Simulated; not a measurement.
Consider the following.

ZrGe₂:
```
CELL_PARAMETERS angstrom
      4.32272     0.00000     0.00000
     -2.16136     3.74359     0.00000
      0.00000     0.00000     3.43404
ATOMIC_POSITIONS crystal
  Zr 0.00000 0.00000 0.00000
  Ge 0.33333 0.66667 0.50000
  Ge 0.66667 0.33333 0.50000
```

This is the PBEsol-relaxed structure.

Q: All from PBEsol in a plane-wave PAW code, unless another level is named. Give the highest zone-centre frequency.

A: 235 cm^-1.

Q: And the bulk modulus (Birch–Murnaghan fit)?

A: 100 GPa.

Space group P6/mmm. A made-up cell: these elements were put on the sites of a structure type; neither database checked (COD, Materials Project) lists it. COD files the formula under space group No. 63, so this cell is another polymorph or a model. Whether it is the stable phase at ambient conditions was not checked. The cell was relaxed with PBEsol under the symmetry of its start; of distortions, only those at the zone centre were tested. No spin polarisation was allowed. As this level gives no gap, phonon frequencies hold no LO–TO term and depend on the k-mesh and smearing (Fermi–Dirac, 0.1 eV here).

Potentials: the earlier of the program's two PAW sets. The files were generated under PBE; for other functionals the program regenerates the frozen cores, and for LDA and PBEsol the local potential too.
